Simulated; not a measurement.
CaO:
```xyz
2
Lattice="0.0000 2.3990 2.3990 2.3990 0.0000 2.3990 2.3990 2.3990 0.0000" Properties=species:S:1:pos:R:3 pbc="T T T"
Ca     0.0000     0.0000     0.0000
O      2.3990     2.3990     2.3990
```

Relaxed with HSE06 (plane waves, PAW). Indices refer to the conventional cell of Fm-3m, a = 4.798 Å, b = 4.798 Å, c = 4.798 Å, α = 90.00°, β = 90.00°, γ = 90.00°.

**Question.** Simulate the powder diffraction pattern (Cu Kα, λ = 1.54184 Å; lines above 1 %) up to 2θ = 90°.

**Answer.** Simulated powder pattern, Cu Kα, λ = 1.54184 Å (kinematic, ideal powder, no thermal factors, no anomalous dispersion; the 30 strongest lines at most, above 1 %, up to 2θ = 90°):

| 2θ (°) | d (Å) | I/Imax (%) | hkl |
|---|---|---|---|
| 32.32 | 2.770 | 38 | (111) |
| 37.49 | 2.399 | 100 | (200) |
| 54.06 | 1.696 | 59 | (220) |
| 64.40 | 1.447 | 16 | (311) |
| 67.64 | 1.385 | 18 | (222) |
| 79.99 | 1.200 | 7.6 | (400) |
| 88.91 | 1.101 | 6.9 | (331) |

The HSE06 relaxation kept the symmetry of its start.

Potentials: the later of the program's two PAW sets.
